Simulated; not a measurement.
Question: Each is relaxed and computed with PBEsol in a plane-wave PAW code. Which is the only metal?
A. SiBi2O5, Cmc2_1 (Pearson symbol oS32)
B. YSi2, I4_1/amd (Y on 4a, Si on 8e)
C. SiO2, rutile
D. SiC, P6_422 (Si on 3c, C on 3d)

Answer: B, YSi2, I4_1/amd (Y on 4a, Si on 8e). YSi2: metal; SiBi2O5: gap 2.70 eV; SiC: gap 0.77 eV (indirect); SiO2: gap 5.35 eV (direct). Typed or built starts, not in the databases checked: SiC, P6_422 (Si on 3c, C on 3d). Not the usual ambient phase: SiC, P6_422 (Si on 3c, C on 3d); SiO2, rutile. Standing as an ambient phase not checked: YSi2, I4_1/amd (Y on 4a, Si on 8e); SiBi2O5, Cmc2_1 (Pearson symbol oS32). All cells were relaxed under the symmetry of their starts (and spin orders); stability against distortions was not tested throughout. Rows with no word on spin ran without spin polarisation. Spin–orbit coupling is left out wherever it is not named.

Potentials: the later of the program's two PAW sets.
